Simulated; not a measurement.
The relaxed structure here is a generated cell of TiAl3: the first start was made by placing the elements on the sites of a structure type, and the end was not matched to a known phase here, so it may be hypothetical. Known forms of TiAl3 include space group No. 139.

One stationary structure of TiAl₃. Space group P2₁/m (No. 11). Calculation: PBE (plane waves to 420 eV, PAW, scalar-relativistic).

```cif
data_Al6Ti2
_chemical_formula_sum 'Al6 Ti2'
_space_group_name_H-M_alt 'P21/m'
_space_group_IT_number 11
_space_group_name_Hall '-P 2yb'
_cell_length_a 6.93853
_cell_length_b 2.96652
_cell_length_c 7.04302
_cell_angle_alpha 90.000
_cell_angle_beta 114.224
_cell_angle_gamma 90.000
loop_
_space_group_symop_operation_xyz
  'x, y, z'
  '-x, -y, -z'
  '-x, y+1/2, -z'
  'x, -y+1/2, z'
loop_
_atom_site_label
_atom_site_type_symbol
_atom_site_symmetry_multiplicity
_atom_site_Wyckoff_symbol
_atom_site_fract_x
_atom_site_fract_y
_atom_site_fract_z
_atom_site_occupancy
Al1 Al 2 e 0.05893 0.25000 0.69772 1
Al2 Al 2 e 0.19708 0.75000 0.07510 1
Al3 Al 2 e 0.31888 0.25000 0.44214 1
Ti1 Ti 2 e 0.57304 0.25000 0.18694 1
```

| Quantity | Result |
|---|---|
| Volume per atom | 16.53 Å³ |
| Density | 3.24 g/cm³ |
| Band gap | no gap (metallic) |
| Density of states at the Fermi level | about 0.42 states/eV/atom (0.05 eV Fermi–Dirac broadening, 8×16×7 k-mesh) |
| Shortest distances | Al–Al 2.74 Å; Al–Ti 2.77 Å; Ti–Ti 2.82 Å |
| k-mesh | 8×16×7 |

Band energies at high-symmetry points (eV from the Fermi level; labels of this space group; no spin-orbit coupling), from −5 eV up to 0.9 eV:

```json
[
 {"point": "Γ", "energies": "-4.98 -4.33 -1.41 -1.09 -0.96 -0.70 0.19 0.68"},
 {"point": "Z", "energies": "-3.70 -3.70 -3.31 -3.31 -3.16 -3.16 -2.48 -2.48 -1.54 -1.54 -0.87 -0.87 0.55 0.55"},
 {"point": "D", "energies": "-3.79 -3.79 -2.26 -2.26 -1.82 -1.82 -0.99 -0.99 -0.26 -0.26 0.21 0.21"},
 {"point": "B", "energies": "-4.69 -3.88 -3.60 -3.00 -2.33 -1.53 -0.63 -0.27 0.66"},
 {"point": "A", "energies": "-3.79 -3.71 -3.28 -2.94 -1.97 -0.98 -0.93 -0.70 0.34"},
 {"point": "E", "energies": "-4.93 -4.93 -3.79 -3.79 -3.23 -3.23 -1.34 -1.34 -0.97 -0.97 -0.63 -0.63 0.45 0.45"},
 {"point": "C2", "energies": "-4.91 -4.91 -3.43 -3.43 -2.84 -2.84 -1.83 -1.83 -1.17 -1.17 -0.70 -0.70 0.02 0.02"},
 {"point": "Y2", "energies": "-4.58 -4.29 -3.13 -2.44 -2.01 -1.64 -0.96 0.37 0.57"}
]
```

No spin polarisation in the result.

It was reached from a disturbed copy of a P6₃22 (No. 182) cell, against which it lies -0.29 eV/atom.
